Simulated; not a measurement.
K₂Te, a database entry at a rescaled volume

```xyz
3
Lattice="0.0000 4.1187 4.1187 4.1187 0.0000 4.1187 4.1187 4.1187 0.0000" Properties=species:S:1:pos:R:3 pbc="T T T"
Te    0.0000    0.0000    0.0000
K     2.0594    2.0594    2.0594
K     6.1781    6.1781    6.1781
```

Level: PBE, spin-orbit coupling; 420 eV; 6×6×6 Γ-centred mesh; gaussian occupations (width 0.0947 eV); the program, fixed geometry.

The state carries no moments; the state need not be the lowest.

**Electronic structure.** The gap is 1.93 eV, indirect (the least direct gap found is 1.98 eV).
**Formation energy.** -1.03 eV an atom against the elements' usual phases (free molecules for gases, crystals otherwise, with no correction for O₂ or N₂), so it is bound against them; other compounds may still compete. 
**Band edges.** Within 0.7 eV of the edges, the states project mainly on Te p (91 %) below the gap and on K s (72 %) and Te s (17 %) above it.
**Charges.** Bader charges in e: K +0.75, Te -1.51. In the mean K gives up most and Te takes most.
**Stress.** The pressure is 0.0 GPa (compression positive), so with the atoms held at these fractions the cell is close to zero pressure.

Origin: a database entry at a rescaled volume.

Timing: the run behind this (3 atoms in its input) took 42 s of wall time on 2 threads (processor not recorded). The program was a development build.
